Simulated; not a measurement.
Input and command of a calculation (plane waves; scalar-relativistic PAW potentials unless the input names others):

```yaml
crystal:
  lattice:
    - [5.7648889569, 0.0, 0.0]
    - [-2.8824444784, 4.9925402867, 0.0]
    - [0.0, 0.0, 4.459809934]
  atoms:
    - { symbol: Rb, position: [0.0, 0.0, 0.0] }
    - { symbol: Au, position: [0.3333333333, 0.6666666667, 0.0] }
    - { symbol: Au, position: [0.6666666667, 0.3333333333, 0.0] }
    - { symbol: Au, position: [0.5, 0.0, 0.5] }
    - { symbol: Au, position: [0.5, 0.5, 0.5] }
    - { symbol: Au, position: [0.0, 0.5, 0.5] }
basis:
  ecutwfc: 500
kpoints:
  mp_grid: { grid: [6, 6, 8] }
hamiltonian:
  xc: r2scan
scf:
  occupations: { method: gaussian, width: 0.1 }
  max_iter: 2.5
output:
  forces: true
  eigenvalues: true
  stress: true
```

```bash
dft run input.yaml --threads 1 --pin off --max-ram 2560MiB --backend cpu --events-out ev --progress --plain --runs-dir out
```

Question: What is wrong with this input?

Answer: The program refuses it, because of a value of the wrong type (scf.max_iter: not typed → 2.5). Without that key it is accepted.

Abridged log:
```
Error: YAML parse error: error: line 21 column 13: invalid u64
  --> <input>:21:13
   |
19 | scf:
20 |   occupations: { method: gaussian, width: 0.1 }
21 |   max_iter: 2.5
   |             ^ invalid u64
22 | output:
23 |   forces: true
   |
```